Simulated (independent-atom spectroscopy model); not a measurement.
Model calculation of the angle-resolved photoelectron peak ratio of a uniform film on a substrate, with effective attenuation lengths from TPP-2M inelastic mean free paths (nominal band gaps) corrected for elastic scattering by the single-scattering albedo, Dirac-Hartree-Slater cross sections, magic-angle geometry in the dipole approximation. Angles are from the surface normal. Film Co (8.63 g/cm³) on Si (2.33 g/cm³), photon energy 1486.7 eV, peaks Co 2p3/2 (film) and Si 2s (substrate).

Attenuation lengths: 0.914 nm for the film peak in the film, 1.58 nm for the substrate peak in the film and 2.75 nm in the substrate.

Question: The model is R = R∞·[1 − exp(−d/(L_f cos θ))]/exp(−d/(L_s cos θ)), with L_f and L_s the lengths of the film and substrate peaks in the film, and R∞ = 7.521 the ratio of the two bulk signals. How thick is the film?

```
emission angle (°)  film/substrate ratio
                 0                  6.28
                10                  6.38
                20                  6.73
                30                  7.38
                40                  8.49
                45                  9.33
                50                  10.5
                55                  12.0
```

Answer: d = 0.70 nm. At normal emission 1 − exp(−d/L_f) = 0.535 and exp(−d/L_s) = 0.641, which gives R ≈ 6.28.
